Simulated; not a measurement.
A run. Input:

Input:
```yaml
crystal:
  lattice:
    - [0.0, 2.6695030885, 2.6695030885]
    - [2.6695030885, 0.0, 2.6695030885]
    - [2.6695030885, 2.6695030885, 0.0]
  atoms:
    - { symbol: Ag, position: [0.0, 0.0, 0.0] }
    - { symbol: W, position: [0.5, 0.5, 0.5] }
kpoints:
  mp_grid: { grid: [13, 13, 13] }
basis: { xc_grid: 2 }
hamiltonian:
  xc: pbe
  pseudopotentials: { paw: { folder: ./paw }, kind: paw }
scf:
  occupations: { method: gaussian, width: 0.1 }
relax:
  f_tol: 0.01
  max_steps: 60
  cell: { stress_tol: 0.015 }
output: { eigenvalues: true }
```

Output (shortened):

```
Pseudopotential: Ag, paw, valence charge 19
Pseudopotential: W, paw, valence charge 14
Functional definition: PBE
Crystal: 2 atoms, lattice volume = 38.047 Å³
Basis set: ecut = 420 eV, 725 PW (Γ), exchange–correlation on 54×54×54 points (8 copies of the dense FFT grid, shifted against one another)
Bands: 21, of which v1, the nominal top of the filled ones, is band 17 counted from 1 (16 counted from 0)
Symmetry: 48 space group operations
Space group: Fm-3m (ITA 225), of the structure as read, at distance tolerance 3.4e-5 Å
k-points: 84 of 2197
SCF iter   1: F=—  HF=-17973.035391 eV  |F-HF|=—  |Δ(HF+E_count)|=         —  Δρ=6.90e-2  dr2=1.95e0  ethr=3.10e-3  ⟨swp⟩=4.1  Hψ=6597  notcnv=0
preconditioner: auto → Kerker (q_TF=auto, 2.664 Å⁻¹)
SCF iter   2: F=—  HF=-17972.603674 eV  |F-HF|=—  |Δ(HF+E_count)|=   4.32e-1  Δρ=3.35e-2  dr2=4.76e-1  ethr=3.10e-3  ⟨swp⟩=2.9  Hψ=3602  notcnv=0  defer=21
SCF iter   3: F=—  HF=-17972.478932 eV  |F-HF|=—  |Δ(HF+E_count)|=   1.25e-1  Δρ=9.99e-3  dr2=4.09e-2  ethr=1.44e-3  ⟨swp⟩=2.3  Hψ=2679  notcnv=0  defer=23
SCF iter   4: F=—  HF=-17972.472445 eV  |F-HF|=—  |Δ(HF+E_count)|=   6.49e-3  Δρ=3.47e-3  dr2=2.71e-3  ethr=1.24e-4  ⟨swp⟩=2.2  Hψ=2985  notcnv=0  defer=22
SCF iter   5: F=—  HF=-17972.473200 eV  |F-HF|=—  |Δ(HF+E_count)|=   7.55e-4  Δρ=8.60e-4  dr2=2.89e-4  ethr=8.22e-6  ⟨swp⟩=2.1  Hψ=3248  notcnv=0  defer=16
SCF iter   6: F=—  HF=-17972.473213 eV  |F-HF|=—  |Δ(HF+E_count)|=   1.33e-5  Δρ=2.06e-4  dr2=1.86e-5  ethr=8.75e-7  ⟨swp⟩=2.0  Hψ=2075  notcnv=0  defer=16
SCF iter   7: F=—  HF=-17972.473211 eV  |F-HF|=—  |Δ(HF+E_count)|=   2.45e-6  Δρ=4.86e-5  dr2=8.49e-7  ethr=5.63e-8  ⟨swp⟩=1.9  Hψ=1981  notcnv=0  defer=16
SCF iter   8: F=-17972.473211 eV  HF=-17972.473211 eV  |F-HF|=5.45e-9  |Δ(HF+E_count)|=  3.49e-10  Δρ=1.21e-5  dr2=3.82e-8  ethr=3.03e-10  ⟨swp⟩=5.8  Hψ=6958  notcnv=0
SCF 1 converged in 8 iterations: F = -17972.473211 eV  dr2 = 3.82e-8
relax step   1: F+E_penalty+E_count = -17972.47321086 eV  Δ(F+E_penalty+E_count) = +0.000e0 eV  max|allowed force component| = 0.0 eV/Å  Δτ_max = 0.0000 Å  P = -0.016 GPa  Ω = 38.047 Å³  (8 SCF iters, dr2 threshold 1.00e-7 eV, accepted)
Crystal: 2 atoms, lattice volume = 38.038 Å³
iter 1 solved again at ethr=8.59e-10 eV; its pass at ethr=3.10e-3 eV (dr2=2.84e-7 eV) is discarded
SCF iter   1: F=—  HF=-17972.473215 eV  |F-HF|=—  |Δ(HF+E_count)|=         —  Δρ=2.44e-5  dr2=3.94e-7  ethr=8.59e-10  ⟨swp⟩=2.0  Hψ=8579  notcnv=0
preconditioner: auto → Kerker (q_TF=auto, 2.664 Å⁻¹)
SCF iter   2: F=—  HF=-17972.473216 eV  |F-HF|=—  |Δ(HF+E_count)|=   8.14e-7  Δρ=1.09e-5  dr2=2.78e-8  ethr=8.59e-10  ⟨swp⟩=2.0  Hψ=2311  notcnv=0
SCF iter   3: F=—  HF=-17972.473216 eV  |F-HF|=—  |Δ(HF+E_count)|=   1.09e-9  Δρ=5.76e-6  dr2=9.94e-9  ethr=8.43e-11  ⟨swp⟩=2.0  Hψ=2796  notcnv=0
SCF iter   4: F=-17972.473216 eV  HF=-17972.473216 eV  |F-HF|=6.18e-11  |Δ(HF+E_count)|=  1.82e-10  Δρ=1.16e-6  dr2=4.31e-10  ethr=1.88e-12  ⟨swp⟩=2.8  Hψ=7047  notcnv=0
SCF 2 converged in 4 iterations: F = -17972.473216 eV  dr2 = 4.31e-10
relax step   2: F+E_penalty+E_count = -17972.47321586 eV  Δ(F+E_penalty+E_count) = -4.993e-6 eV  max|allowed force component| = 0.0 eV/Å  Δτ_max = 0.0000 Å  P = +0.020 GPa  Ω = 38.038 Å³  energy of the carried Pulay correction = +5.082e-6 eV  (4 SCF iters, …
Crystal: 2 atoms, lattice volume = 38.043 Å³
iter 1 solved again at ethr=3.91e-10 eV; its pass at ethr=3.10e-3 eV (dr2=1.29e-7 eV) is discarded
SCF iter   1: F=—  HF=-17972.473212 eV  |F-HF|=—  |Δ(HF+E_count)|=         —  Δρ=1.80e-5  dr2=1.80e-7  ethr=3.91e-10  ⟨swp⟩=2.3  Hψ=8565  notcnv=0
preconditioner: auto → Kerker (q_TF=auto, 2.664 Å⁻¹)
SCF iter   2: F=—  HF=-17972.473213 eV  |F-HF|=—  |Δ(HF+E_count)|=   8.53e-7  Δρ=5.79e-6  dr2=6.10e-9  ethr=3.91e-10  ⟨swp⟩=2.1  Hψ=2458  notcnv=0
SCF iter   3: F=—  HF=-17972.473213 eV  |F-HF|=—  |Δ(HF+E_count)|=  4.15e-10  Δρ=3.12e-6  dr2=2.18e-9  ethr=1.85e-11  ⟨swp⟩=2.0  Hψ=2117  notcnv=0
SCF iter   4: F=—  HF=-17972.473213 eV  |F-HF|=—  |Δ(HF+E_count)|=  1.46e-11  Δρ=6.22e-7  dr2=1.00e-10  ethr=6.62e-12  ⟨swp⟩=2.2  Hψ=2972  notcnv=0
SCF iter   5: F=—  HF=-17972.473213 eV  |F-HF|=—  |Δ(HF+E_count)|=  1.09e-11  Δρ=1.16e-7  dr2=5.17e-12  ethr=1.00e-12  ⟨swp⟩=1.0  Hψ=1765  notcnv=0
SCF iter   6: F=-17972.473213 eV  HF=-17972.473213 eV  |F-HF|=0.00e0  |Δ(HF+E_count)|=  7.28e-12  Δρ=2.53e-8  dr2=2.72e-13  ethr=1.00e-12  ⟨swp⟩=4.6  Hψ=5674  notcnv=0
SCF 3 converged in 6 iterations: F = -17972.473213 eV  dr2 = 2.72e-13
relax step   3: F+E_penalty+E_count = -17972.47321333 eV  Δ(F+E_penalty+E_count) = -2.468e-6 eV  max|allowed force component| = 0.0 eV/Å  Δτ_max = 0.0000 Å  P =  0.000 GPa  Ω = 38.043 Å³  energy of the carried Pulay correction = +2.255e-6 eV  (6 SCF iters, accepted)
Crystal: 2 atoms, lattice volume = 38.043 Å³
iter 1 solved again at ethr=1.31e-8 eV; its pass at ethr=3.10e-3 eV (dr2=4.32e-6 eV) is discarded
SCF iter   1: F=—  HF=-17972.473199 eV  |F-HF|=—  |Δ(HF+E_count)|=         —  Δρ=1.69e-6  dr2=2.37e-10  ethr=1.31e-8  ⟨swp⟩=3.0  Hψ=11636  notcnv=0
preconditioner: auto → Kerker (q_TF=auto, 2.664 Å⁻¹)
SCF iter   2: F=—  HF=-17972.473200 eV  |F-HF|=—  |Δ(HF+E_count)|=   4.44e-7  Δρ=8.48e-7  dr2=8.87e-11  ethr=1.00e-12  ⟨swp⟩=3.0  Hψ=3887  notcnv=0
SCF iter   3: F=—  HF=-17972.473200 eV  |F-HF|=—  |Δ(HF+E_count)|=  4.37e-11  Δρ=4.21e-7  dr2=1.11e-11  ethr=1.00e-12  ⟨swp⟩=1.0  Hψ=1764  notcnv=0
SCF iter   4: F=-17972.473200 eV  HF=-17972.473200 eV  |F-HF|=7.28e-12  |Δ(HF+E_count)|=  7.28e-12  Δρ=5.23e-8  dr2=5.93e-13  ethr=1.00e-12  ⟨swp⟩=4.0  Hψ=7172  notcnv=0
SCF 4 converged in 4 iterations: F = -17972.473200 eV  dr2 = 5.93e-13
relax step   4: F+E_penalty+E_count = -17972.47319993 eV  Δ(F+E_penalty+E_count) = +1.341e-5 eV  max|allowed force component| = 0.0 eV/Å  Δτ_max = 0.0000 Å  P =  0.000 GPa  Ω = 38.043 Å³  stress off target by 6.07e-5 GPa  SCF on the basis re-selected at this …
basis re-selected at this cell: Δ(F+E_penalty+E_count) = +1.341e-5 eV, ΔP = +0.000 GPa vs the last step
the relaxation is at rest under the 48 symmetry operations that the run kept from its start: a minimum is not shown …
SCF converged after 4 iterations
Stability not checked: this state was not tested for a lower state beside it, because too few of the mixer's solves of this state at the end of the SCF gave a …
Free energy (F): -17972.473200 eV
Harris-Foulkes:  -17972.473200 eV  (|F-HF|=7.28e-12)
Internal energy: -17972.461637 eV  (E = F + TS)
E sigma→0 (E₀):  -17972.467418 eV
Entropy (-TS):   -0.011563 eV (-5.782 meV/atom)
Fermi energy:    16.643706 eV
--- Per-component energies (eV) ---
  E_band       = -423.573067
  E_kinetic    = 883.416769
  E_local      = -3137.016480  (includes V_loc(G=0)·N_el)
  E_nonlocal   = 5.446368
  E_hartree    = 1456.214532
  E_xc         = -424.330513
  E_vxc        = -429.594419  (∫ρ·V_xc dr)
  E_paw        = -12530.412182  (= ΣΔE_a)
  E_vpaw       = -658.254854  (= ΣTr[D̂ρ^β])
  E_aug_tail   = 0.000529  (compensation charges beyond the density's cutoff)
  E_ewald      = -4225.780661
  E_smearing   = -0.011563  (= −TS)
  E_closure    =  0.000000  (closes the sum)
  Σ components = -17972.473200   (vs F -17972.473200, Δ=0.00e0)
  [band-id]    e_kinetic+e_local+e_nonlocal+2·e_hartree+e_vxc+e_vpaw+e_augmentation_tail = -423.573022   (vs E_band -423.573067, Δ=4.51e-5)
--- Forces (eV/Å), atoms counted from 1 ---
  atom   1  Ag     0.00000000     0.00000000     0.00000000
  atom   2  W      0.00000000     0.00000000     0.00000000
  max |Σ_I F_I| component: 0.0 eV/Å
--- Stress (GPa, compression-positive) ---
       -0.000061       0.000000       0.000000
        0.000000      -0.000061       0.000000
        0.000000       0.000000      -0.000061
  P = ⅓ Tr σ = -0.0001 GPa (-0.001 kbar)
--- Band table (eV; the first three rows and the last of 84) ---
  k-point 0: bands = ["-76.1174", "-57.9008", "-39.5564", "-39.5564", "-39.5564", "-22.0219", "-22.0219", "-22.0219", "8.7332", "10.3372", "10.3372", "10.8731", "10.8731", "10.8731", "17.2599", "17.2599", "17.2599", "18.8724", "18.8724", "25.2557", "25.7110"]
  k-point 1: bands = ["-76.1173", "-57.9007", "-39.5566", "-39.5565", "-39.5565", "-22.0253", "-22.0229", "-22.0229", "8.8558", "10.3838", "10.3838", "10.8809", "10.9147", "10.9147", "17.1462", "17.2279", "17.2279", "18.6625", "18.6625", "25.1490", "25.4557"]
  k-point 2: bands = ["-76.1173", "-57.9005", "-39.5571", "-39.5566", "-39.5566", "-22.0347", "-22.0256", "-22.0256", "9.2165", "10.5187", "10.5187", "10.9081", "11.0341", "11.0341", "16.8318", "17.1003", "17.1003", "18.1728", "18.1728", "23.8079", "25.9583"]
  k-point 83: bands = ["-76.1170", "-57.8991", "-39.5609", "-39.5605", "-39.5577", "-22.0581", "-22.0529", "-22.0490", "10.5542", "10.9607", "11.1829", "11.1982", "12.0194", "13.3411", "15.2463", "15.8845", "15.9028", "17.7448", "19.0140", "19.7544", "20.6234"]
--- Relaxed structure (3 steps of the walk, 2 accepted, 1 SCFs on fresh bases) ---
  F+E_penalty+E_count = -17972.47319993 eV   max|allowed force component| = 0.0 eV/Å   (the final SCF, on the basis selected at the relaxed cell)
  cell:  # Å, volume = 38.0431 Å³
    - [0.0, 2.6694107040171717, 2.6694107040171717]
    - [2.6694107040171717, 0.0, 2.6694107040171717]
    - [2.6694107040171717, 2.6694107040171717, 0.0]
  atoms:
    - { symbol: Ag, position: [1.0594261696451885e-47, -1.0252511319146986e-47, -1.1619512828366585e-47] }
    - { symbol: W, position: [0.5, 0.5, 0.5] }
```

Cost: very roughly 18 core-seconds on shared cores.

The start of the workflow was typed in or built on a structure type; neither database checked (COD, Materials Project) lists it. Whether it is the stable phase at ambient conditions was not checked. The PBE relaxation kept the symmetry of its start; whether a distortion lowers the energy is not shown. No spin polarisation was allowed. Its formation energy is positive at this level, so the cell may be metastable or incomplete. Scalar-relativistic: spin–orbit coupling is off unless named, which matters more the heavier the elements.

Potentials: the earlier of the program's two PAW sets.

The program is a plane-wave DFT code.
